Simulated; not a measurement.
HfO$_{2}$ in space group Pbca (No. 61; Hf on 8c, O on 8c, O on 8c) is relaxed with r²SCAN (plane waves, PAW). What lattice parameters of the conventional cell result?

a = 5.064 Å, b = 10.013 Å, c = 5.230 Å.

Give the free coordinates with the occupied sites.

In one choice of origin and axes:

| atom | site | symmetry | x | y | z |
|---|---|---|---|---|---|
| Hf | 8c | 1 | 0.2547 | 0.1155 | 0.0350 |
| O | 8c | 1 | 0.4976 | 0.4771 | 0.2385 |
| O | 8c | 1 | 0.1275 | 0.2102 | 0.3742 |

Is it a metal or does it have a gap at this level?

A gap of 4.83 eV, indirect.

The workflow started from a Materials Project entry (that database holds measured and hypothetical structures alike); the Crystallography Open Database files this formula in space group No. 61, but the cells were not matched. It is not the phase usual at ambient conditions (space group No. 14, 29). Symmetry was held in the r²SCAN relaxation; whether a distortion lowers the energy is not shown. No spin polarisation was allowed. Spin–orbit coupling is left out wherever it is not named.

Potentials: the earlier of the program's two PAW sets.
